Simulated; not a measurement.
The relaxed structure here is a generated cell of MoSe2: the first start was made by placing the elements on the sites of a structure type, and the end was not matched to a known phase here, so it may be hypothetical. Known forms of MoSe2 include space group No. 194.

A relaxed structure of MoSe$_{2}$. Space group Pnnm (No. 58), AFLOW prototype AB2_oP6_58_a_g (as in Fe2C). Computed with PBE (plane waves to 420 eV, PAW, scalar-relativistic).

```cif
data_Mo2Se4
_chemical_formula_sum 'Mo2 Se4'
_space_group_name_H-M_alt 'Pnnm'
_space_group_IT_number 58
_space_group_name_Hall '-P 2 2n'
_cell_length_a 5.59416
_cell_length_b 6.35753
_cell_length_c 3.29787
_cell_angle_alpha 90.000
_cell_angle_beta 90.000
_cell_angle_gamma 90.000
loop_
_space_group_symop_operation_xyz
  'x, y, z'
  '-x, -y, -z'
  '-x, -y, z'
  'x, y, -z'
  'x+1/2, -y+1/2, -z+1/2'
  '-x+1/2, y+1/2, z+1/2'
  '-x+1/2, y+1/2, -z+1/2'
  'x+1/2, -y+1/2, z+1/2'
loop_
_atom_site_label
_atom_site_type_symbol
_atom_site_symmetry_multiplicity
_atom_site_Wyckoff_symbol
_atom_site_fract_x
_atom_site_fract_y
_atom_site_fract_z
_atom_site_occupancy
Mo1 Mo 2 a 0.00000 0.00000 0.00000 1
Se1 Se 4 g 0.19459 0.64272 0.00000 1
```

| Item | Value |
|---|---|
| Volume per atom | 19.55 Å³ |
| Density | 7.19 g/cm³ |
| Band gap | zero (metallic) |
| Density of states at the Fermi level | about 0.41 states/eV/atom (0.05 eV Fermi–Dirac broadening, 9×8×14 k-mesh) |
| Shortest distances | Mo–Se 2.52 Å; Se–Se 2.83 Å; Mo–Mo 3.30 Å |
| k-mesh | 9×8×14 |

Band energies at high-symmetry points (eV from the Fermi level; labels of this space group; no spin-orbit coupling), from −5 eV up to 5.0 eV:

| point | energies |
|---|---|
| Γ | -4.38 -3.61 -3.47 -2.72 -2.65 -1.81 -1.26 -1.16 -0.40 -0.01 0.14 0.17 0.31 0.44 0.61 2.69 4.13 4.16 4.95 |
| X | -3.94 -3.94 -3.84 -3.84 -2.85 -2.85 -1.44 -1.44 -1.15 -1.15 -0.91 -0.91 1.36 1.36 1.58 1.58 3.02 3.02 3.60 3.60 |
| S | -4.23 -4.23 -2.96 -2.96 -2.79 -2.79 -2.29 -2.29 -1.56 -1.56 0.02 0.02 0.10 0.10 1.72 1.72 3.54 3.54 3.69 3.69 |
| Y | -4.73 -4.73 -3.85 -3.85 -2.62 -2.62 -1.42 -1.42 -1.27 -1.27 -0.74 -0.74 1.13 1.13 1.36 1.36 2.85 2.85 3.53 3.53 |
| Z | -4.89 -4.89 -4.10 -4.10 -3.90 -3.90 -3.79 -3.79 -1.76 -1.76 -0.17 -0.17 1.64 1.64 1.76 1.76 2.24 2.24 3.54 3.54 |
| U | -4.76 -4.76 -4.01 -4.01 -3.13 -3.13 -0.95 -0.95 -0.22 -0.22 0.24 0.24 1.83 1.83 2.82 2.82 |
| R | -4.02 -4.02 -3.97 -3.97 -2.46 -2.46 -1.57 -1.57 -0.34 -0.34 0.87 0.87 1.80 1.80 3.04 3.04 4.10 4.10 |
| T | -4.94 -4.94 -3.91 -3.91 -3.68 -3.68 -2.33 -2.33 -2.21 -2.21 -1.19 -1.19 1.00 1.00 1.94 1.94 3.24 3.24 4.12 4.12 |

The calculation was run without spin polarisation; magnetic states were not tried.

The run could not lower the symmetry of its start; a shaken copy of this end point relaxes with PBE to P2₁2₁2 (No. 18), 0.01 eV/atom lower.
